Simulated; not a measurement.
# PaRe₃ in the TiAl3-type structure

Method: PBE+U (U_eff = 3 eV on Pa 5f), scalar-relativistic; collinear spin; PAW, 420 eV, Γ-centred 10×10×10 mesh, 0.05 eV Gaussian smearing; PAW files: the program's generated set soft_2.

```
Pa Re
1.0
    -2.19297    2.19297    3.65609
     2.19297   -2.19297    3.65609
     2.19297    2.19297   -3.65609
Pa Re
1 3
Direct
  0.00000 0.00000 0.00000
  0.50000 0.50000 0.00000
  0.75000 0.25000 0.50000
  0.25000 0.75000 0.50000
```

The start was a prototype's sites filled with these elements, not a measured cell.

Magnetic state: non-magnetic, site spin moments none.

Task: Which orbitals carry the states at the Fermi level, and how many states are there?

Result: Within 0.1 eV of it: Re 5d 66 %, Pa 5f 18 %, Pa 6d 11 % (shares among the projected shells; no valence p shell of Re is among them; no valence p shell of Pa is among them). The density of states at the Fermi level is about 4.9 states/eV per cell, averaged over 0.3 eV.

Density of states (tetrahedra, averaged over 0.4 eV; states/eV per cell of 4 atoms; energy in eV from the Fermi level):

| E (eV) | DOS |
| --- | --- |
| -6.45 | 0.5 |
| -6.05 | 1.6 |
| -5.65 | 3.0 |
| -5.25 | 2.6 |
| -4.85 | 3.6 |
| -4.45 | 3.9 |
| -4.05 | 4.4 |
| -3.65 | 4.6 |
| -3.25 | 4.5 |
| -2.85 | 5.4 |
| -2.45 | 5.0 |
| -2.05 | 5.3 |
| -1.65 | 4.0 |
| -1.25 | 5.0 |
| -0.85 | 3.6 |
| -0.45 | 3.4 |
| -0.05 | 5.6 |
| 0.35 | 6.6 |
| 0.75 | 4.4 |
| 1.15 | 4.4 |
| 1.55 | 5.9 |
| 1.95 | 9.3 |
| 2.35 | 8.8 |
| 2.75 | 10.7 |
| 3.15 | 5.0 |
| 3.55 | 3.8 |
| 3.95 | 2.9 |

Scalar-relativistic only: spin–orbit splittings of the heavy atoms' levels are missing. The run wasn't fully tested for a lower electronic state. The starting moments died out; a magnetic state reached from other starts isn't excluded. A U this large suits oxides and halides; in a less ionic compound it may overlocalise the f shell and swell the cell.

Run time: the run behind this (4 atoms in its input, 2 SCF iterations) took 2.9 min of wall time on 2 threads (processor not recorded). The program was a development build.
